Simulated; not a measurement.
With r²SCAN (plane waves, PAW), YbSi$_{2}$Rh$_{2}$ in the tetragonal phase (I4/mmm; Yb on 2a, Si on 4e, Rh on 4d) relaxes to a = 4.042 Å, c = 9.937 Å. Its formation energy from the elements is -1.12 eV/atom, with no fitted shifts.

Electronic character: metallic (no gap). Gap from r²SCAN with spin–orbit coupling: none (metallic).

The bulk modulus is 145 GPa. Bader charges are Yb +1.50, Si +0.31, Rh -1.06 e.

The workflow started from a Materials Project entry (that database holds measured and hypothetical structures alike); the Crystallography Open Database copy checked does not list it. Whether it is the stable phase at ambient conditions was not checked. The cell was relaxed with r²SCAN under the symmetry of its start; its stability against distortions is not shown here. The run is not spin-polarised, so it leaves out the local 4f moments of Yb, which is close to trivalent in this heavy-fermion metal; the lattice, formation energy, bulk modulus and charges are those of this non-magnetic state. The 4f shell is in the valence. No Hubbard U is applied. The references are the lowest solids computed at this level, not always the standard phases. Scalar-relativistic: spin–orbit coupling is off unless named, which matters more the heavier the elements.

Potentials: the later of the program's two PAW sets.
